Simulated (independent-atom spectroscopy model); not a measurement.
**X-ray reflectivity of NiO / GaAs**

Simulated: specular X-ray reflectivity by Parratt recursion with Névot-Croce roughness and Henke factors; no beam divergence or background; θ is the grazing angle of incidence, not 2θ. Photon energy 6930.3 eV; layers from the top.

```csv
layer,density (g/cm³),thickness (nm),roughness of its top (nm)
NiO,6.25,1.64,0.55
GaAs,5.32,substrate,0.55
```

(θ (°), log₁₀ R): (0.100, -0.01), (0.150, -0.01), (0.200, -0.02), (0.250, -0.03), (0.300, -0.04), (0.350, -0.11), (0.400, -0.77), (0.450, -1.14), (0.500, -1.41), (0.550, -1.63), (0.600, -1.81), (0.650, -1.97), (0.700, -2.12), (0.750, -2.25), (0.800, -2.37), (0.850, -2.49), (0.900, -2.60), (0.950, -2.70), (1.000, -2.80), (1.050, -2.90), (1.100, -2.99), (1.150, -3.09), (1.200, -3.18), (1.250, -3.27), (1.300, -3.36), (1.350, -3.44), (1.400, -3.53), (1.450, -3.62), (1.500, -3.71), (1.550, -3.80), (1.600, -3.88), (1.650, -3.97), (1.700, -4.06), (1.750, -4.15), (1.800, -4.24), (1.850, -4.33), (1.900, -4.43), (1.950, -4.52), (2.000, -4.61), (2.050, -4.71), (2.100, -4.80), (2.150, -4.90), (2.200, -5.00), (2.250, -5.10), (2.300, -5.20), (2.350, -5.30), (2.400, -5.40), (2.450, -5.51), (2.500, -5.61), (2.550, -5.71)

The reflectivity stays below one half from 0.4° on. Away from its ends the grid shows no minima deeper than 0.02 in log₁₀ R, and log₁₀ R is -5.7 at 2.55°.
